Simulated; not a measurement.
Relaxed SiS$_{2}$ (space group I-42d):

```
SiS2
1.0
   -2.68646     2.68646     4.30813
    2.68646    -2.68646     4.30813
    2.68646     2.68646    -4.30813
Si S
2 4
Direct
  0.75000   0.25000   0.50000
  0.00000   0.00000   0.00000
  0.10798   0.12500   0.48298
  0.87500   0.35798   0.98298
  0.64202   0.62500   0.51702
  0.37500   0.89202   0.01702
```

A phonon eigenvector at Γ is frozen into this cell: atom i moves by Q times the vector below, so Q is the largest atomic displacement, in Å. The cell is held.

```csv
atom,x,y,z
Si1,0.000,0.000,1.000
Si2,0.000,0.000,1.000
S3,0.618,0.000,-0.438
S4,0.000,0.618,-0.438
S5,-0.618,0.000,-0.438
S6,0.000,-0.618,-0.438
```

The numbers are results of LDA (plane waves to 420 eV, PAW, scalar-relativistic), not measurements. k mesh 9×9×9 (Γ-centred), Fermi-Dirac smearing 0.05 eV. SiS2 was relaxed with its symmetry unable to fall. This is one of several known forms of SiS2; the measured ambient cells at hand have space group No. 72.

At one point of the scan the forces (eV/Å) are:

```json
[
 {"atom": "Si1", "Fx": "0.000", "Fy": "0.000", "Fz": "-1.087"},
 {"atom": "Si2", "Fx": "0.000", "Fy": "0.000", "Fz": "-1.087"},
 {"atom": "S3", "Fx": "-0.772", "Fy": "0.107", "Fz": "0.544"},
 {"atom": "S4", "Fx": "0.107", "Fy": "-0.772", "Fz": "0.544"},
 {"atom": "S5", "Fx": "0.772", "Fy": "-0.107", "Fz": "0.544"},
 {"atom": "S6", "Fx": "-0.107", "Fy": "0.772", "Fz": "0.544"}
]
```

Q: Which point is it?
A. Q = 0.083 Å
B. Q = 0.017 Å
C. Q = 0.050 Å
D. Q = 0.100 Å

A: C, Q = 0.050 Å

(For displaced atoms, the force is minus the slope of the energy, and its curvature is a force constant, which sets phonon frequencies.)
